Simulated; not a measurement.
Screening note. The current through a thin insulator falls as exp(−2kd), with k the slowest decay constant of states in the gap.

monoclinic HfO2 serves as the reference. The Fermi level is put at mid-gap. Of the planes computed for each crystal, the one with the slowest decay is listed. Wanted: the thickness for 4 decades of attenuation, and how many decades a 1.0 nm film gains over the reference.

Methods, by column: plane, in the cell as filed, gap, decay constant k, slowest state: r²SCAN, complex band structure, on cells taken as filed or relaxed beforehand.

Not checked to be the ambient phase: 6H-ZnS; SiC (P6₃mc, hP16). No claim is made that these are known or stable phases: Nb2O5 (C2/m, mS14). Cells under pressure at the level used (negative: too large): monoclinic HfO2 4 GPa, Nb2O5 (C2/m, mS14) −6 GPa. Spin–orbit coupling is left out unless named; it moves the gap of monoclinic HfO2, Nb2O5 (C2/m, mS14), La2O3, CdS, SnO2 by under 0.05 eV.

The figures follow from the printed values by these rules: decades per nm = 2k × 10 Å/ln 10 = 8.686 k; thickness = 4/(decades per nm); extra decades of a 1.0 nm film = 1.0 × (row − reference).

```
crystal                     plane, in the cell as filed  gap on the mesh (eV)  k at mid-gap (1/Å)  planes computed  slowest state  decades per nm  thickness (nm)  decades beyond the reference
--------------------------  ---------------------------  --------------------  ------------------  ---------------  -------------  --------------  --------------  ----------------------------
monoclinic HfO2, reference                        (110)                  4.64               0.416                1           at Γ           3.613            1.11                           0.0
Nb2O5 (C2/m, mS14)                                (001)                  2.60               0.275                3           at Γ           2.389            1.67                          −1.2
TiO2 (anatase)                                    (110)                  2.52               0.278                2           at Γ           2.415            1.66                          −1.2
La2O3 (P-3m1)                                     (100)                  4.26               0.408                2           at Γ           6.025            0.66                           2.4
6H-ZnS                                            (001)                  2.73               0.174                1           at Γ           1.511            2.65                          −2.1
SiC (P6₃mc, hP16)                                 (001)                  2.13               0.218                1           at Γ           1.894            2.11                          −1.7
CdS (zinc blende)                                 (111)                  1.53               0.119                3           at Γ           1.034            3.87                          −2.6
α-cristobalite SiO2                               (001)                  6.34               0.551                1           at Γ           4.786            0.84                           1.2
SnO2 (rutile)                                     (001)                  1.72               0.182                4           at Γ           1.581            2.53                          −2.0
```

**Question.** A slip was made in one value of «decades per nm» and carried on. Locate it and redo the row.

**Answer.** The row of La2O3 shows 6.025. From its own inputs, decades per nm: 8.686 × 0.408 = 3.544. Carried on: thickness: 4/3.544 = 1.13 nm; decades beyond the reference: 1.0 × (3.544 − 3.613) = −0.1. The other rows agree with the rules.

With the correction: Ranking by decades per nm, highest first: α-cristobalite SiO2 (4.786 ± 0.29), monoclinic HfO2 (3.613 ± 0.22) ≈ La2O3 (3.544 ± 0.21), TiO2 (2.415 ± 0.14) ≈ Nb2O5 (C2/m, mS14) (2.389 ± 0.14), SiC (P6₃mc, hP16) (1.894 ± 0.11), SnO2 (1.581 ± 0.095) ≈ 6H-ZnS (1.511 ± 0.091), CdS (1.034 ± 0.062). The ± follows from allowances picked for this note (decay constant k 6 %), carried to first order and added in quadrature; ≈ joins neighbours closer than their two ± added in quadrature. 1 of the 8 others clearly beat the reference on this figure.

The gaps are the functional's own, as a rule smaller than measured ones, and k shrinks with them; planes not computed could decay more slowly; interface matching and symmetry filtering by the electrodes are not included. Where several phases of a formula are at hand, those over 0.1 eV/atom above the lowest were not drawn (by r²SCAN where it compared them, else by the largest value; a layered or molecular lowest phase counts only with a dispersion term); other phases could lie lower still. Crystals of Pb, Bi, Tl or Hg, those whose gap spin–orbit coupling moves by over 0.3 eV, and those of Te, I or Sb with no such test at hand were not drawn. The rows are a sample and no shortlist: familiar crystals first, some related and some not, whatever their agreement with measurement; tables with many equal figures were not kept. Limits of the draw: gap over 1 eV, no layered crystals, primitive or conventional cells alone; no unfamiliar magnets, and cubic perovskites only if shown or known to be stable. As a rule kept out of such tables: 4f compounds, open-shell compounds run without a Hubbard term, cells found unstable in the tests at hand, cells close to a higher symmetry, and runs set to a pressure or over 12 % in volume from the crystal's fullest run.
